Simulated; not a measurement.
GaN (zinc blende, space group No. 216) at seven volumes, LDA (plane waves, PAW), scaled uniformly. One row is withheld.

| V (Å³/atom) | P (GPa) | gap on the k-mesh (eV) |
|---|---|---|
| 10.059 | ? | ? |
| 10.390 | 14.32 | 2.36 |
| 10.722 | 6.59 | 2.16 |
| 11.054 | 0.00 | 1.96 |
| 11.385 | -5.60 | 1.77 |
| 11.717 | -10.36 | 1.58 |
| 12.048 | -14.41 | 1.40 |

Question: Fit the shown pressures and predict the withheld one.

Answer: P = (3/2)B₀(x^(7/2) − x^(5/2))[1 + (3/4)(B′ − 4)(x − 1)] with x = (V₀/V)^(2/3). Least squares on the six rows gives V₀ = 11.054 Å³/atom, B₀ = 202 GPa, B′ = 4.37. At V = 10.059, x = 1.0649 and P = 23.43 GPa. The run itself gave 23.41 GPa.

Question: Do the same for the gap.

Answer: A parabola in y = ln(V/V₀) gives E_g = 1.96 + (-6.5)y + (0)y² eV; at y = -0.0943 that is 2.57 eV. The run gave 2.57 eV.

Space group F-43m (zinc blende). Symmetry was held in the LDA relaxation; phonons on a q-mesh show no instability. Spin–orbit coupling is left out wherever it is not named.

Potentials: the earlier of the program's two PAW sets. The files were generated under PBE; for other functionals the program regenerates the frozen cores, and for LDA and PBEsol the local potential too.
